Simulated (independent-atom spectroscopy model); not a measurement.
Electron backscattering and penetration of La₃ZnCuRh₂PbO₁₂

Material: La₃ZnCuRh₂PbO₁₂, density 7.491 g/cm³ (from a DFT-relaxed cell). Monte Carlo simulation with 6000 electron tracks, free-atom Dirac elastic cross sections and the Joy-Luo stopping power; no straggling, secondaries or channelling.

Beam tilt 30° from the normal.

```
beam (keV)  backscatter coefficient  mean exit energy / beam energy  depth holding 99 % of tracks (nm)  median deposition depth (nm)  radius holding 90 % of exits (nm)
         7                     0.39                            0.73                                240                            66                                130
        15                     0.41                            0.74                                780                           220                                440
        30                     0.41                            0.74                               2400                           690                               1400
```

Run: 1.9 s of CPU time on 1 thread of Intel(R) Xeon(R) Processor @ 2.60GHz (shared host), peak memory 0.87 GiB.
